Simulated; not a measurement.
ScCuO2:
```yaml
crystal:
  lattice:
    - [1.58368, 0.91434, 5.58561]
    - [-1.58368, 0.91434, 5.58561]
    - [0.00000, -1.82868, 5.58561]
  atoms:
    - { symbol: Sc, position: [0.50000, 0.50000, 0.50000] }
    - { symbol: Cu, position: [0.00000, 0.00000, 0.00000] }
    - { symbol: O, position: [0.89328, 0.89328, 0.89328] }
    - { symbol: O, position: [0.10672, 0.10672, 0.10672] }
```

x, y and z are the axes in which the lattice vectors are written.

Question: Give the high-frequency dielectric tensor and the Born effective charge tensors of the independent atoms from DFPT, the unnamed program at the LDA level (PAW).

Answer: 
ε∞:
```
6.39  0.00  0.00
0.00  6.39  0.00
0.00  0.00  5.64
```
Z* of atom 1 (Sc), rows: field, columns: displacement, in e:
```
4.39  0.00  0.00
0.00  4.39  0.00
0.00  0.00  3.39
```
Z* of atom 2 (Cu), rows: field, columns: displacement, in e:
```
0.33  0.00  0.00
0.00  0.33  0.00
0.00  0.00  1.17
```
Z* of atom 3 (O), rows: field, columns: displacement, in e:
```
-2.36   0.00   0.00
 0.00  -2.36   0.00
 0.00   0.00  -2.28
```

Space group R-3m. The first step of the workflow began from a Materials Project structure, measured or hypothetical; the Crystallography Open Database files this formula in space group No. 166, but the cells were not matched. Whether it is the stable phase at ambient conditions was not checked. Symmetry was held in the LDA relaxation; whether a distortion lowers the energy is not shown. The run is not spin-polarised. No Hubbard U is applied.

Potentials: the later of the program's two PAW sets.
